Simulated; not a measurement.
Rb2HgF4:
```cif
data_F8Hg2Rb4
_chemical_formula_sum 'Rb4 Hg2 F8'
_space_group_name_H-M_alt 'I4/mmm'
_space_group_IT_number 139
_space_group_name_Hall '-I 4 2'
_cell_length_a 4.49274
_cell_length_b 4.49274
_cell_length_c 13.30982
_cell_angle_alpha 90.000
_cell_angle_beta 90.000
_cell_angle_gamma 90.000
loop_
_atom_site_label
_atom_site_type_symbol
_atom_site_symmetry_multiplicity
_atom_site_Wyckoff_symbol
_atom_site_fract_x
_atom_site_fract_y
_atom_site_fract_z
_atom_site_occupancy
Rb1 Rb 4 e 0.00000 0.00000 0.36070 1
Hg1 Hg 2 a 0.00000 0.00000 0.00000 1
F1 F 4 e 0.00000 0.00000 0.16573 1
F2 F 4 c 0.00000 0.50000 0.00000 1
```
(The calculation used a cell of 7 atoms; values per cell refer to that cell.)

This is the LDA-relaxed structure.

### Question
All from LDA (plane waves, PAW), unless another level is named. Predict the Born charges (a third of the trace).

### Answer
Rb +1.24, Hg +2.41, F -1.27 to -1.18 e.

### Question
Next, the electronic dielectric constant ε∞ (DFPT)?

### Answer
2.74 (xx = yy), 2.52 (zz).

The first step of the workflow began from a Materials Project structure, measured or hypothetical; the Crystallography Open Database copy checked does not list it. Its standing as an ambient phase is unchecked. The cell was relaxed with LDA under the symmetry of its start; of distortions, only those at the zone centre were tested, and some modes there are weakly imaginary. Spin–orbit coupling is left out wherever it is not named.

Potentials: the later of the program's two PAW sets.
